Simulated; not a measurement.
YB3C3 in space group Pm-3n (No. 223; Y on 2a, B on 6d, C on 6c) at seven volumes, plane-wave PAW r²SCAN, scaled uniformly. One row is withheld.

| V (Å³/atom) | P (GPa) | gap on the k-mesh (eV) |
|---|---|---|
| 7.194 | 29.52 | 0.43 |
| 7.431 | 18.23 | 0.41 |
| 7.668 | 8.47 | 0.38 |
| 7.906 | 0.00 | 0.36 |
| 8.143 | ? | ? |
| 8.380 | -13.71 | 0.32 |
| 8.617 | -19.23 | 0.30 |

Question: Fit the shown pressures and predict the withheld one.

Answer: Third-order Birch–Murnaghan: P = (3/2)B₀(x^(7/2) − x^(5/2))[1 + (3/4)(B′ − 4)(x − 1)] with x = (V₀/V)^(2/3). Least squares on the six rows gives V₀ = 7.906 Å³/atom, B₀ = 262.3 GPa, B′ = 3.75. At V = 8.143, x = 0.9805 and P = -7.33 GPa. The run itself gave -7.34 GPa.

Question: Do the same for the gap.

Answer: A parabola in y = ln(V/V₀) gives E_g = 0.36 + (-0.7)y + (0)y² eV; at y = 0.0295 that is 0.34 eV. The run gave 0.34 eV.

The start of the workflow was typed in or built on a structure type; neither database checked (COD, Materials Project) lists it. Its standing as an ambient phase is unchecked. Symmetry was held in the r²SCAN relaxation; its stability against distortions is not shown here. No spin polarisation was allowed. Scalar-relativistic: spin–orbit coupling is off unless named, which matters more the heavier the elements.

Potentials: the earlier of the program's two PAW sets. The files were generated under PBE; for other functionals the program regenerates the frozen cores, and for LDA and PBEsol the local potential too.
